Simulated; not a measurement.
# Fields on a plane of Ca3PN (anti-perovskite)

```yaml
crystal:
  lattice:
    - [4.69929, 0.00000, 0.00000]
    - [0.00000, 4.69929, 0.00000]
    - [0.00000, 0.00000, 4.69929]
  atoms:
    - { symbol: Ca, position: [0.50000, 0.00000, 0.50000] }
    - { symbol: Ca, position: [0.00000, 0.50000, 0.50000] }
    - { symbol: Ca, position: [0.50000, 0.50000, 0.00000] }
    - { symbol: P, position: [0.00000, 0.00000, 0.00000] }
    - { symbol: N, position: [0.50000, 0.50000, 0.50000] }
```

The slice is a {100} plane (indices of the conventional cell) through the point (0.500, 0.000, 0.500) (fractional), spanned by u = [100] and v = [010] in vectors of this cell: u (4.70 Å) and v (4.70 Å, at 90° to u). It covers one period; positions are fractions (u, v).

Atoms on it: Ca at (0.00, 0.00); Ca at (0.50, 0.50); N at (0.00, 0.50).

All values below come from r2SCAN (plane waves to 500 eV, PAW, scalar-relativistic). k mesh 7×7×7. These are valence fields of a PAW run, semicore shells included where kept as valence: close to a nucleus they are smooth pseudo fields. Ca3PN was relaxed with its symmetry unable to fall.

```
|xxxx@@#=      .....      =#@@xxx|
|xxx@@@#-      .....      -#@@@xx|
|xx@@@%+.                 .+%@@@x|
|@@@@%+:                   :+%@@@|
|%%%#+:                     :+#%%|
|+==:.                       .:==|
|...                           ..|
|........                 .......|
|=======:.    .-===-.    .:======|
|%%%###*=.   :+##%##+:   .=*###%%|
|@@@@%%#=.  :+%@@@@@%+:  .=#%%@@@|
|@@@@@%#=. .+%@@@@@@@%+. .=#%@@@@|
|xx@@@@#=. :#@@@xxx@@@#: .=#@@@@x|
|xxx@@@%=..=%@@xxxxx@@%=..=%@@@xx|
|xxxx@@%=..=%@xxxxxxx@%=..=%@@xxx|
|xxxx@@%=..+%@xxxxxxx@%+..=%@@xxx|
|xxxx@@%=..=%@xxxxxxx@%=..=%@@xxx|
|xxx@@@%=..=%@@xxxxx@@%=..=%@@@xx|
|xx@@@@#=. :#@@@xxx@@@#: .=#@@@@x|
|@@@@@%#=. .+%@@@@@@@%+. .=#%@@@@|
|@@@@%%#=.  :+%@@@@@%+:  .=#%%@@@|
|%%%###*=.   :+##%##+:   .=*###%%|
|=======:.    .-===-.    .:======|
|........                 .......|
|...                           ..|
|+==:.                       .:==|
|%%%#+:                     :+#%%|
|@@@@%+:                   :+%@@@|
|xx@@@%+.                 .+%@@@x|
|xxx@@@#-      .....      -#@@@xx|
|xxxx@@#=      .....      =#@@xxx|
|xxxx@@%=      .....      =%@@xxx|
```
Scale: ten equal steps from 0.02 (start of ' ') to 0.86 (end of '@'), in the order ' .:-=+*#%@'. Values: electron localisation function (ELF). The map has 32 points along u (one character each, u = 0 at the left) and 32 along v (v = 0 in the bottom row). Points within 0.5 Å of a nucleus are blanked (x), as the pseudised field means little there.

```
|99998653210000000000000123568999|
|99987653100000000000000013567899|
|99887542100000000000000012457889|
|88776432100000000000000012346778|
|77654321000000000000000001234567|
|55543221000000000000000001223455|
|44433211000000011100000001123344|
|44333221100011122211100011223334|
|44433322111122333332211112233344|
|55544332212234555554322122334455|
|66554433222345667665432223344556|
|77665443333467788877643333445667|
|88776543334578899988754333456778|
|88876554345678999998765434556788|
|88887654445789999999875444567888|
|88887654445789999999875444567888|
|88887654445789999999875444567888|
|88876554345678999998765434556788|
|88776543334578899988754333456778|
|77665443333467788877643333445667|
|66554433222345667665432223344556|
|55544332212234555554322122334455|
|44433322111122333332211112233344|
|44333221100011122211100011223334|
|44433211000000011100000001123344|
|55543221000000000000000001223455|
|77654321000000000000000001234567|
|88776432100000000000000012346778|
|99887542100000000000000012457889|
|99987653100000000000000013567899|
|99998653210000000000000123568999|
|99998753210000000000000123578999|
```
Scale: ten equal steps from -1.41 (start of '0') to 0.83 (end of '9'), in the order '0123456789'. Values: log₁₀ of the valence density in e/Å³. The map has 32 points along u (one character each, u = 0 at the left) and 32 along v (v = 0 in the bottom row). The scale is logarithmic, as a density can span decades between atoms and voids.

- Density on the Ca–N line (2.35 Å) at its midpoint = 0.33 e/Å³
- ELF at that point = 0.13
